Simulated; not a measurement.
Input file for the program:

Input:
```yaml
crystal:
  lattice:
    - [3.7942182926, 0.0, 0.0]
    - [0.0, 8.132032034, 0.0]
    - [0.0, 0.0, 37.0]
  periodic: [true, true, false]
  atoms:
    - { symbol: O, position: [0.75, 0.8733028477, 0.4988632664] }
    - { symbol: O, position: [0.75, 0.3892241722, 0.4996031343] }
    - { symbol: O, position: [0.25, 0.1266971523, 0.5011367336] }
    - { symbol: O, position: [0.25, 0.6107758278, 0.5003968657] }
    - { symbol: Bi, position: [0.25, 0.9353218367, 0.5417221539] }
    - { symbol: Bi, position: [0.25, 0.3625166871, 0.5296665076] }
    - { symbol: Bi, position: [0.75, 0.0646781633, 0.4582778461] }
    - { symbol: Bi, position: [0.75, 0.6374833129, 0.4703334924] }
    - { symbol: S, position: [0.75, 0.1101513485, 0.5740877163] }
    - { symbol: S, position: [0.25, 0.8898486515, 0.4259122837] }
kpoints:
  mp_grid: { grid: [10, 4, 1] }
hamiltonian:
  xc: r2scan
  dispersion: d4
  pseudopotentials: { kind: paw }
scf:
  occupations: { method: fixed }
checkpoint: { read: static.run }
output: { write_density: true, elf: true, volumetric_format: npy }
```

Output (shortened):

```
Pseudopotential: O, paw, valence charge 6
Pseudopotential: Bi, paw, valence charge 15
Pseudopotential: S, paw, valence charge 6
Functional definition: r2SCAN
Crystal: 10 atoms, lattice volume = 1141.624 Å³
Basis set: ecut = 500 eV, 28911 PW (Γ), exchange–correlation on 120×240×1080 points (64 copies of the dense FFT grid, shifted against one another)
Bands: 58, of which v1, the nominal top of the filled ones, is band 48 counted from 1 (47 counted from 0)
Symmetry: 4 space group operations
Space group: P21/m (ITA 11), of the structure as read, at distance tolerance 1.0e-4 Å
k-points: 18 of 40
Stability of the state it starts from, as read at its close in the unpolarized treatment …
iter 1 solved again at ethr=9.94e-8 eV; its pass at ethr=3.10e-3 eV (dr2=9.54e-5 eV) is discarded
SCF iter   1: F=—  HF=-53729.762870 eV  |F-HF|=—  |Δ(HF+E_count)|=         —  Δρ=6.33e-7  dr2=4.49e-9  dr2_τ=4.57e-10  ethr=9.94e-8  ⟨swp⟩=6.6  Hψ=9886  notcnv=0  defer=144
preconditioner: auto → Resta (q_TF=auto, 1.806 Å⁻¹)
SCF iter   2: F=-53729.762870 eV  HF=-53729.762870 eV  |F-HF|=6.72e-9  |Δ(HF+E_count)|=   3.38e-7  Δρ=7.80e-7  dr2=7.97e-9  dr2_τ=1.00e-9  ethr=4.68e-12  ⟨swp⟩=26.2  Hψ=8777  notcnv=0
SCF 1 converged in 2 iterations: F = -53729.762870 eV  dr2 = 7.97e-9
SCF converged after 2 iterations
Stability not checked: this state was not tested for a lower state beside it, because too few of the mixer's solves of this state at the end of the SCF gave a …
Free energy (F): -53729.762870 eV
Harris-Foulkes:  -53729.762870 eV  (|F-HF|=6.72e-9)
Internal energy: -53729.762870 eV  (E = F + TS)
E sigma→0 (E₀):  -53729.762870 eV
Fermi energy:    -5.933717 eV
--- Per-component energies (eV) ---
  E_band       = -1858.049253
  E_kinetic    = 2118.162833
  E_local      = -211661.710286  (includes V_loc(G=0)·N_el)
  E_nonlocal   = 2509.578825
  E_hartree    = 103840.094664
  E_xc         = -1039.817575
  E_vxc        = -1235.969504  (∫ρ·V_xc dr)
  E_paw        = -44617.381188  (= ΣΔE_a)
  E_vpaw       = -1347.502920  (= ΣTr[D̂ρ^β])
  E_aug_tail   = 0.003277  (compensation charges beyond the density's cutoff)
  E_vtau       = 79.200431  (kinetic-family band-sum trace: ∫τ·v_τ [+ j·A + Jᵃ·Aᵃ] dr)
  E_ewald      = 95118.916287
  E_disp       = -0.764599  (pairwise vdW)
  E_core_change = 3.154892  (= ΣΔE_core)
  E_smearing   =  0.000000  (= −TS)
  E_closure    =  0.000000  (closes the sum)
  Σ components = -53729.762870   (vs F -53729.762870, Δ=0.00e0)
  [band-id]    e_kinetic+e_local+e_nonlocal+2·e_hartree+e_vxc+e_vpaw+e_augmentation_tail+e_vtau = -1858.048016   (vs E_band -1858.049253, Δ=1.24e-3)
--- Band table (eV; the first three rows and the last of 18) ---
  k-point 0: bands = ["-29.4183", "-29.3401", "-29.2400", "-29.1038", "-29.1006", "-29.1001", "-29.0710", "-29.0555", "-29.0386", "-29.0342", "-29.0260", "-29.0083", "-28.9782", "-28.9723", "-28.9693", "-28.9407", "-28.9278", "-28.9167", "-28.9131", …
  k-point 1: bands = ["-29.4110", "-29.3592", "-29.2137", "-29.1150", "-29.1004", "-29.0997", "-29.0709", "-29.0558", "-29.0396", "-29.0351", "-29.0262", "-29.0080", "-28.9794", "-28.9723", "-28.9689", "-28.9409", "-28.9312", "-28.9165", "-28.9122", …
  k-point 2: bands = ["-29.3950", "-29.3837", "-29.1815", "-29.1359", "-29.1002", "-29.0993", "-29.0711", "-29.0560", "-29.0386", "-29.0374", "-29.0264", "-29.0077", "-28.9801", "-28.9723", "-28.9686", "-28.9410", "-28.9345", "-28.9163", "-28.9116", …
  k-point 17: bands = ["-29.3178", "-29.3178", "-29.3072", "-29.3072", "-29.0603", "-29.0603", "-29.0518", "-29.0518", "-29.0286", "-29.0286", "-29.0127", "-29.0127", "-28.9760", "-28.9760", "-28.9555", "-28.9555", "-28.9339", "-28.9339", "-28.8932", …
  ° read free of the cell's end (the report's vacuum.weakly_bound_levels)
```

Cost: roughly 3 core-minutes on shared cores.

Space group P2_1/m (Bi2O2Se zipper-type). The layer was typed in or built on a layer type; whether it exists free-standing was not checked. Symmetry was held in the r²SCAN+D4 relaxation; whether a distortion lowers the energy is not shown. Scalar-relativistic: spin–orbit coupling is off unless named, which matters more the heavier the elements.

Potentials: the later of the program's two PAW sets.

The program is a plane-wave DFT code.
